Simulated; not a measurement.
SiO2:
Space group C2/c (No. 15); a = 8.9019 Å, b = 4.9441 Å, c = 8.8552 Å, α = γ = 90.00°, β = 112.16°

```json
[
 {"atom": "Si", "site": "8f", "symmetry": "1", "x": "0.1877", "y": "0.1531", "z": "0.3130"},
 {"atom": "O", "site": "8f", "symmetry": "1", "x": "0.2030", "y": "0.3973", "z": "0.1975"},
 {"atom": "O", "site": "4e", "symmetry": "2", "x": "0.0000", "y": "0.0579", "z": "0.2500"},
 {"atom": "O", "site": "4d", "symmetry": "-1", "x": "0.2500", "y": "0.2500", "z": "0.5000"}
]
```
(The calculation used a cell of 12 atoms; values per cell refer to that cell.)

Relaxed with PBEsol.

Question: Which orbitals make up the states near the band edges at the PBEsol level (PAW)?

Answer: Top 1 eV of the valence band: O 2p 97 %. Bottom 1 eV of the conduction band: Si 3s 41 %, O 2s 20 %, Si 3p 15 %, outside the projected shells 19 %. Projections are on Löwdin-orthogonalised atomic valence shells; empty p or d shells of many metals are not among them.

Question: Tabulate the density of states.

Answer: States/eV per cell of 12 atoms, in 0.25 eV bins, energy from the valence-band maximum.

```tsv
E (eV)	total	O 2p	Si 3p	O 2s
-7.85	2.78	1.90	0.19	0.13
-7.60	1.29	0.89	0.10	0.06
-7.35	0.12	0.08	0.01	0.01
-7.10	1.81	1.28	0.18	0.08
-6.85	3.07	2.19	0.33	0.13
-6.60	2.48	1.80	0.29	0.09
-6.35	3.22	2.36	0.40	0.11
-6.10	3.18	2.36	0.46	0.09
-5.85	2.01	1.50	0.37	0.03
-5.60	3.83	2.91	0.83	0.02
-5.35	10.51	8.11	2.21	0.04
-5.10	14.94	11.75	2.95	0.04
-4.85	2.84	2.27	0.52	0.00
-4.60	0.00	0.00	0.00	0.00
-4.35	0.00	0.00	0.00	0.00
-4.10	0.00	0.00	0.00	0.00
-3.85	0.00	0.00	0.00	0.00
-3.60	0.00	0.00	0.00	0.00
-3.35	0.00	0.00	0.00	0.00
-3.10	3.84	3.07	0.50	0.19
-2.85	9.92	8.20	1.07	0.44
-2.60	12.06	10.49	0.91	0.40
-2.35	12.44	11.31	0.57	0.26
-2.10	9.85	9.03	0.42	0.17
-1.85	12.57	11.56	0.54	0.20
-1.60	14.09	13.14	0.48	0.16
-1.35	5.85	5.53	0.15	0.06
-1.10	7.13	6.73	0.18	0.08
-0.85	9.68	9.23	0.20	0.10
-0.60	11.19	10.77	0.17	0.10
-0.35	11.50	11.17	0.13	0.07
-0.10	7.86	7.73	0.03	0.03
0.15	0.00	0.00	0.00	0.00
0.40	0.00	0.00	0.00	0.00
0.65	0.00	0.00	0.00	0.00
0.90	0.00	0.00	0.00	0.00
1.15	0.00	0.00	0.00	0.00
1.40	0.00	0.00	0.00	0.00
1.65	0.00	0.00	0.00	0.00
1.90	0.00	0.00	0.00	0.00
2.15	0.00	0.00	0.00	0.00
2.40	0.00	0.00	0.00	0.00
2.65	0.00	0.00	0.00	0.00
2.90	0.00	0.00	0.00	0.00
3.15	0.00	0.00	0.00	0.00
3.40	0.00	0.00	0.00	0.00
3.65	0.00	0.00	0.00	0.00
3.90	0.00	0.00	0.00	0.00
4.15	0.00	0.00	0.00	0.00
4.40	0.00	0.00	0.00	0.00
4.65	0.00	0.00	0.00	0.00
4.90	0.00	0.00	0.00	0.00
5.15	0.00	0.00	0.00	0.00
5.40	0.00	0.00	0.00	0.00
5.65	0.01	0.00	0.00	0.00
5.90	0.22	0.01	0.02	0.04
6.15	0.39	0.02	0.05	0.08
6.40	0.57	0.03	0.10	0.11
6.65	0.66	0.04	0.14	0.13
6.90	0.87	0.06	0.21	0.17
7.15	1.05	0.07	0.28	0.20
7.40	1.26	0.09	0.37	0.25
7.65	1.60	0.12	0.50	0.31
7.90	2.33	0.18	0.76	0.46
8.15	1.97	0.16	0.68	0.38
8.40	2.11	0.18	0.79	0.40
8.65	2.79	0.22	1.19	0.48
8.90	5.81	0.43	3.04	0.75
9.15	9.79	0.75	5.19	1.12
9.40	8.49	0.69	4.15	0.83
9.65	8.05	0.72	3.84	0.73
9.90	10.87	1.03	5.30	0.99
10.15	5.99	0.56	2.90	0.56
10.40	5.44	0.58	2.50	0.45
```

The first step of the workflow began from a Materials Project structure, measured or hypothetical; the Crystallography Open Database files this formula in space group No. 15, but the cells were not matched. It is not the phase usual at ambient conditions (space group No. 92, 152, 154). The cell was relaxed with PBEsol under the symmetry of its start; of distortions, only those at the zone centre were tested.

Potentials: the later of the program's two PAW sets.
